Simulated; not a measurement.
Unnamed-code input:

Unnamed-code input:
```yaml
crystal:
  lattice:
    - [0.0, 2.1493827329, 6.5242595819]
    - [1.795099165, 0.0, 6.5242595819]
    - [1.795099165, 2.1493827329, 0.0]
  atoms:
    - { symbol: Nb, position: [0.337226226, 0.337226226, 0.662773774] }
    - { symbol: Nb, position: [0.662773774, 0.662773774, 0.337226226] }
    - { symbol: Pd, position: [0.0, 0.0, 0.0] }
kpoints:
  mp_grid: { grid: [15, 15, 15] }
hamiltonian:
  xc: r2scan
  pseudopotentials: { kind: paw }
scf:
  occupations: { method: gaussian, width: 0.1 }
relax:
  f_tol: 0.01
  max_steps: 60
  cell: { stress_tol: 0.015 }
output: { eigenvalues: true }
```

Output (shortened):

```
Relaxation: its limit of steps is 60 (relax.max_steps)
basis.fft_grid_basis auto: the FFT boxes are laid along the combinations [[1, -1, 0], [0, 1, 0], [0, 0, 1]] of the cell's own vectors, 2.800, 6.767 and 2.800 Å …
Pseudopotentials: kind: paw
Pseudopotential: Nb, paw, valence charge 13
Pseudopotential: Pd, paw, valence charge 18
Functional definition: r2SCAN
Crystal: 3 atoms, lattice volume = 50.346 Å³
Basis set: ecut = 500 eV, 1263 PW (Γ), FFT grids on a1−a2, a2, a3, exchange–correlation on 96×200×96 points (64 copies of the dense FFT grid, shifted against one another)
Bands: 27, of which v1, the nominal top of the filled ones, is band 22 counted from 1 (21 counted from 0)
Symmetry: 8 space group operations
Space group: Fmmm (ITA 69), of the structure as read, at distance tolerance 3.7e-5 Å
k-points: 512 of 3375
PAW frozen core: Nb, regenerated for the run's functional
PAW frozen core: Pd, regenerated for the run's functional
Initial wavefunctions: pseudopotential atomic-orbital guess
Eigensolver: davidson
Functional: x = r2scan, c = r2scan; τ floored in thin density (d = 2e-4 eV/Å³)
all-band conjugate gradients solve this SCF's bands
SCF 1 converged in 8 iterations: F = -16113.745356 eV  dr2 = 1.04e-8
relax step   1: F+E_penalty+E_count = -16113.74535598 eV  Δ(F+E_penalty+E_count) = +0.000e0 eV  max|allowed force component| = 3.328e-2 eV/Å  Δτ_max = 0.0000 Å  P = -0.010 GPa  Ω = 50.346 Å³  (8 SCF iters, dr2 threshold 1.00e-7 eV, accepted)
density extrapolation: transplant  |δρ|_rms = 7.157e-2 e/Å³  SAD shift = 1.694e-2 e/Å³
Crystal: 3 atoms, lattice volume = 50.384 Å³
Initial density: handed on by an earlier stage of this run
Initial wavefunctions: those handed on with the density
SCF 2 converged in 7 iterations: F = -16113.745345 eV  dr2 = 3.56e-8
relax step   2: F+E_penalty+E_count = -16113.74534543 eV  Δ(F+E_penalty+E_count) = +1.055e-5 eV  max|allowed force component| = 9.064e-2 eV/Å  Δτ_max = 0.0089 Å  P = -0.248 GPa  Ω = 50.384 Å³  energy of the carried Pulay correction = -3.586e-5 eV  (7 SCF …
density extrapolation: transplant  |δρ|_rms = 7.161e-2 e/Å³  SAD shift = 1.160e-2 e/Å³
Crystal: 3 atoms, lattice volume = 50.411 Å³
SCF 3 converged in 6 iterations: F = -16113.745738 eV  dr2 = 1.40e-7
relax step   3: F+E_penalty+E_count = -16113.74573777 eV  Δ(F+E_penalty+E_count) = -3.923e-4 eV  max|allowed force component| = 3.306e-2 eV/Å  Δτ_max = 0.0063 Å  P = -0.311 GPa  Ω = 50.411 Å³  energy of the carried Pulay correction = -6.197e-5 eV  (6 SCF …
density extrapolation: transplant  |δρ|_rms = 7.155e-2 e/Å³  SAD shift = 4.314e-3 e/Å³
Crystal: 3 atoms, lattice volume = 50.319 Å³
SCF 4 converged in 5 iterations: F = -16113.746051 eV  dr2 = 2.16e-7
relax step   4: F+E_penalty+E_count = -16113.74605098 eV  Δ(F+E_penalty+E_count) = -3.132e-4 eV  max|allowed force component| = 1.138e-3 eV/Å  Δτ_max = 0.0017 Å  P = +0.044 GPa  Ω = 50.319 Å³  energy of the carried Pulay correction = +2.595e-5 eV  (5 SCF …
density extrapolation: transplant  |δρ|_rms = 7.164e-2 e/Å³  SAD shift = 4.184e-4 e/Å³
Crystal: 3 atoms, lattice volume = 50.329 Å³
SCF 5 converged in 5 iterations: F = -16113.746044 eV  dr2 = 1.60e-9
relax step   5: F+E_penalty+E_count = -16113.74604437 eV  Δ(F+E_penalty+E_count) = +6.617e-6 eV  max|allowed force component| = 1.347e-5 eV/Å  Δτ_max = 0.0001 Å  P = +0.004 GPa  Ω = 50.329 Å³  energy of the carried Pulay correction = +1.558e-5 eV  (5 SCF …
Crystal: 3 atoms, lattice volume = 50.329 Å³
Initial wavefunctions: pseudopotential atomic-orbital guess (no wavefunctions were taken with the density)
SCF 6 converged in 6 iterations: F = -16113.746031 eV  dr2 = 2.64e-12
relax step   6: F+E_penalty+E_count = -16113.74603130 eV  Δ(F+E_penalty+E_count) = +1.307e-5 eV  max|allowed force component| = 3.921e-5 eV/Å  Δτ_max = 0.0000 Å  P = +0.004 GPa  Ω = 50.329 Å³  stress off target by 1.27e-2 GPa  SCF on the basis re-selected at …
SCF converged after 6 iterations
Stability not checked: this state was not tested for a lower state beside it, because too few of the mixer's solves of this state at the end of the SCF gave a …
Free energy (F): -16113.746031 eV
Harris-Foulkes:  -16113.746031 eV  (|F-HF|=0.00e0)
Internal energy: -16113.734904 eV  (E = F + TS)
E sigma→0 (E₀):  -16113.740468 eV
Entropy (-TS):   -0.011127 eV (-3.709 meV/atom)
Fermi energy:    18.825846 eV
--- Per-component energies (eV) ---
  E_band       = -319.586197
  E_kinetic    = 1303.546030
  E_local      = -3510.994893  (includes V_loc(G=0)·N_el)
  E_nonlocal   = 454.434774
  E_hartree    = 1328.640510
  E_xc         = -500.682999
  E_vxc        = -708.047636  (∫ρ·V_xc dr)
  E_paw        = -9951.675470  (= ΣΔE_a)
  E_vpaw       = -563.122325  (= ΣTr[D̂ρ^β])
  E_aug_tail   = 0.000114  (compensation charges beyond the density's cutoff)
  E_vtau       = 47.316801  (kinetic-family band-sum trace: ∫τ·v_τ [+ j·A + Jᵃ·Aᵃ] dr)
  E_ewald      = -5236.166023
  E_core_change = -0.836948  (= ΣΔE_core)
  E_smearing   = -0.011127  (= −TS)
  E_closure    = 0.000000  (closes the sum)
  Σ components = -16113.746031   (vs F -16113.746031, Δ=0.00e0)
--- Forces (eV/Å), atoms counted from 1 ---
  atom   1  Nb     0.00000000     0.00000000    -0.00003921
  atom   2  Nb     0.00000000     0.00000000     0.00003921
  atom   3  Pd     0.00000000     0.00000000     0.00000000
  max |Σ_I F_I| component: 0.0 eV/Å
--- Stress (GPa, compression-positive) ---
        0.012655       0.000000       0.000000
        0.000000       0.000430       0.000000
        0.000000       0.000000      -0.000198
  P = ⅓ Tr σ = 0.0043 GPa (0.043 kbar)
  The stress holds the Pulay correction. Without it, at fixed plane waves, as pw.x and ABINIT print it: P = -0.1480 GPa
  The stress includes an estimate of the error left by incomplete SCF convergence (largest component  0.0000 GPa …
--- Band table (eV; the first three rows and the last of 512) ---
  k-point 0: bands = ["-68.3074", "-37.6743", "-37.5448", "-33.2639", "-33.0780", "-33.0191", "-13.3563", "-12.6605", "-12.5023", "-12.2837", "-12.2701", "-12.1839", "11.7951", "13.6493", "14.0779", "14.6652", "15.9032", "16.1322", "16.6004", "17.0698", …
  k-point 1: bands = ["-68.3067", "-37.6665", "-37.5396", "-33.2632", "-33.0818", "-33.0233", "-13.3448", "-12.6784", "-12.5113", "-12.3157", "-12.2933", "-12.2053", "11.9273", "13.7308", "14.1286", "14.7757", "15.8578", "16.1838", "16.6093", "17.0279", …
  k-point 2: bands = ["-68.3047", "-37.6443", "-37.5249", "-33.2613", "-33.0962", "-33.0316", "-13.3134", "-12.7511", "-12.5451", "-12.4485", "-12.3268", "-12.2199", "12.3044", "13.9123", "14.3156", "14.9787", "15.7707", "16.2960", "16.7538", "16.9094", …
  k-point 511: bands = ["-68.3067", "-37.6693", "-37.5366", "-33.2635", "-33.0818", "-33.0233", "-13.3257", "-12.6997", "-12.5095", "-12.3174", "-12.2933", "-12.2055", "12.7476", "13.5123", "13.6989", "14.0750", "15.9865", "16.5249", "16.5393", "16.8498", …
  band table: 27 of 27 bands, residual norms ≤ 1.0e-3 eV
--- Relaxed structure (5 steps of the walk, 5 accepted, 1 SCFs on fresh bases) ---
  F+E_penalty+E_count = -16113.74603130 eV   max|allowed force component| = 3.921e-5 eV/Å   (the final SCF, on the basis selected at the relaxed cell)
to start a new deck from the relaxed geometry:
  cell:  # Å, volume = 50.3294 Å³
    - [0.0, 2.1375205310833207, 6.526269475657603]
    - [1.80391741469872, 0.0, 6.526269475657603]
    - [1.80391741469872, 2.1375205310833207, 0.0]
  atoms:
    - { symbol: Nb, position: [0.33755866408182594, 0.33755866408182594, 0.662441335918174] }
    - { symbol: Nb, position: [0.6624413359181741, 0.6624413359181741, 0.3375586640818259] }
    - { symbol: Pd, position: [0.0, 0.0, 0.0] }
```

Cost: roughly 7 core-minutes on shared cores.

The workflow started from a Materials Project entry (that database holds measured and hypothetical structures alike); the Crystallography Open Database copy checked does not list it. With Nb and Pd taken as one species the cell has the higher symmetry I4/mmm, so it may be an ordered model of a mixed-site phase. Whether it is the stable phase at ambient conditions was not checked. The cell was relaxed with r²SCAN under the symmetry of its start; whether a distortion lowers the energy is not shown. No spin polarisation was allowed. Scalar-relativistic: spin–orbit coupling is off unless named, which matters more the heavier the elements.

Potentials: the later of the program's two PAW sets.

The unnamed code is a plane-wave DFT program.
